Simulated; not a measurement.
The relaxed structure here is a generated cell of ZrAl3: the first start was made by a random draw of sites in a space group, and the end was not matched to a known phase here, so it may be hypothetical. Known forms of ZrAl3 include space group No. 139.

A relaxed structure of ZrAl₃. Space group Immm (No. 71). These are PBE (plane waves to 420 eV, PAW, scalar-relativistic) values and carry that method's errors.

```cif
data_Al12Zr4
_chemical_formula_sum 'Al12 Zr4'
_space_group_name_H-M_alt 'Immm'
_space_group_IT_number 71
_space_group_name_Hall '-I 2 2'
_cell_length_a 3.96528
_cell_length_b 8.07785
_cell_length_c 9.89057
_cell_angle_alpha 90.000
_cell_angle_beta 90.000
_cell_angle_gamma 90.000
loop_
_space_group_symop_operation_xyz
  'x, y, z'
  '-x, -y, -z'
  '-x, -y, z'
  'x, y, -z'
  'x, -y, -z'
  '-x, y, z'
  '-x, y, -z'
  'x, -y, z'
  'x+1/2, y+1/2, z+1/2'
  '-x+1/2, -y+1/2, -z+1/2'
  '-x+1/2, -y+1/2, z+1/2'
  'x+1/2, y+1/2, -z+1/2'
  'x+1/2, -y+1/2, -z+1/2'
  '-x+1/2, y+1/2, z+1/2'
  '-x+1/2, y+1/2, -z+1/2'
  'x+1/2, -y+1/2, z+1/2'
loop_
_atom_site_label
_atom_site_type_symbol
_atom_site_symmetry_multiplicity
_atom_site_Wyckoff_symbol
_atom_site_fract_x
_atom_site_fract_y
_atom_site_fract_z
_atom_site_occupancy
Al1 Al 4 i 0.00000 0.00000 0.13859 1
Al2 Al 8 l 0.00000 0.33169 0.19472 1
Zr1 Zr 4 h 0.50000 0.21272 0.00000 1
```
(The calculation used a cell of 8 atoms; values per cell refer to that cell.)

```json
{
 "volume_per_atom": "19.80 Å³",
 "band_gap": "zero (metallic)",
 "Density of states at the Fermi level": "about 0.62 states/eV/atom (0.05 eV Fermi–Dirac broadening, 13×13×13 k-mesh)",
 "shortest_distances": "Al–Al 2.62 Å; Al–Zr 2.93 Å; Zr–Zr 3.44 Å",
 "k-mesh": "13×13×13"
}
```

Band energies at high-symmetry points (eV from the Fermi level; labels of this space group; no spin-orbit coupling), from −5 eV up to 2.4 eV:

```
point                                                                                 energies
-----  ---------------------------------------------------------------------------------------
Γ      -4.47 -4.27 -2.76 -2.42 -1.69 -1.63 -0.59 -0.42 0.07 0.77 0.95 1.05 1.09 1.34 1.70 2.15
X               -2.10 -1.72 -1.42 -1.32 -1.05 -0.83 -0.71 -0.58 -0.30 0.10 0.11 0.80 1.88 1.99
F2             -4.33 -3.67 -3.57 -2.36 -1.17 -1.03 -0.69 -0.55 -0.37 -0.09 0.53 1.52 1.73 1.83
Σ0             -4.33 -3.67 -3.57 -2.36 -1.17 -1.03 -0.69 -0.55 -0.37 -0.09 0.53 1.52 1.73 1.83
Y0               -2.41 -2.07 -1.47 -1.12 -1.05 -0.97 -0.83 -0.81 0.16 0.18 0.50 0.83 1.74 1.84
U0               -2.41 -2.07 -1.47 -1.12 -1.05 -0.97 -0.83 -0.81 0.16 0.18 0.50 0.83 1.74 1.84
R          -4.72 -4.31 -2.75 -2.41 -2.18 -1.47 -0.78 -0.58 -0.22 0.66 0.87 1.18 1.68 2.04 2.16
W              -3.63 -3.04 -2.83 -2.20 -2.01 -1.54 -1.52 -1.22 -0.52 -0.02 0.27 1.36 1.67 1.80
```

No spin polarisation in the result.

The run could not lose the symmetry of its start, so the end can be a saddle point.
